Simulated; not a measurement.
CuSeS under strains and displacements

Level of theory: DFT PBE, scalar-relativistic, plane waves, PAW.

Plane waves to 420 eV, a k mesh through Γ of 6×6×6 on the computed 12-atom cell and Gaussian smearing (0.10 eV); no spin polarisation.

Reference cell:

```xyz
12
Lattice="5.9854 0.0000 0.0000 0.0000 5.9854 0.0000 0.0000 0.0000 5.9854" Properties=species:S:1:pos:R:3 pbc="T T T"
Cu    3.0301    2.9552    5.9479
Cu    2.9552    5.9479    3.0301
Cu    5.9479    3.0301    2.9552
Cu    0.0375    0.0375    0.0375
Se    5.3463    0.6391    3.6318
Se    0.6391    3.6318    5.3463
Se    3.6318    5.3463    0.6391
Se    2.3536    2.3536    2.3536
S     0.6430    5.3424    2.3497
S     5.3424    2.3497    0.6430
S     2.3497    0.6430    5.3424
S     3.6357    3.6357    3.6357
```

Each variant moves atoms of this cell by the vectors given, if any (Å), and then applies a symmetric strain (tensor components, Cartesian axes). The reference cell isn't relaxed at this level. Energies are per atom at zero smearing, counted from the lowest variant. Pressure is positive in compression.

1. strain (xx yy zz yz xz xy, %) 0.11 0.11 0.11 0.00 0.00 0.00; moves: Cu1 (-0.031, 0.031, 0.031); Cu2 (0.031, 0.031, -0.031); Cu3 (0.031, -0.031, 0.031); Cu4 (-0.031, -0.031, -0.031); Se5 (0.058, -0.058, -0.058); Se6 (-0.058, -0.058, 0.058); Se7 (-0.058, 0.058, -0.058); Se8 (0.058, 0.058, 0.058); S9 (-0.075, 0.075, 0.075); S10 (0.075, 0.075, -0.075); S11 (0.075, -0.075, 0.075); S12 (-0.075, -0.075, -0.075)
2. strain (xx yy zz yz xz xy, %) -3.70 -3.70 -3.70 0.00 0.00 0.00; moves: Cu1 (-0.020, 0.020, 0.020); Cu2 (0.020, 0.020, -0.020); Cu3 (0.020, -0.020, 0.020); Cu4 (-0.020, -0.020, -0.020); Se5 (0.098, -0.098, -0.098); Se6 (-0.098, -0.098, 0.098); Se7 (-0.098, 0.098, -0.098); Se8 (0.098, 0.098, 0.098); S9 (-0.002, 0.002, 0.002); S10 (0.002, 0.002, -0.002); S11 (0.002, -0.002, 0.002); S12 (-0.002, -0.002, -0.002)
3. strain (xx yy zz yz xz xy, %) 0.38 0.38 0.38 0.00 0.00 0.00; moves: Cu1 (0.012, -0.012, -0.012); Cu2 (-0.012, -0.012, 0.012); Cu3 (-0.012, 0.012, -0.012); Cu4 (0.012, 0.012, 0.012); Se5 (-0.016, 0.016, 0.016); Se6 (0.016, 0.016, -0.016); Se7 (0.016, -0.016, 0.016); Se8 (-0.016, -0.016, -0.016); S9 (0.022, -0.022, -0.022); S10 (-0.022, -0.022, 0.022); S11 (-0.022, 0.022, -0.022); S12 (0.022, 0.022, 0.022)

Question: Order the variants by energy, lowest first.

Answer: 3 (0.0 meV/atom), 1 (125.9 meV/atom), 2 (207.7 meV/atom).

Question: Order them by pressure, highest first.

Answer: 2 (19.62 GPa), 1 (7.81 GPa), 3 (-1.59 GPa).

Cost: 3 runs of about 1.7 core-minutes in all, on Intel Xeon Platinum 8488C (Sapphire Rapids) (shared hosts).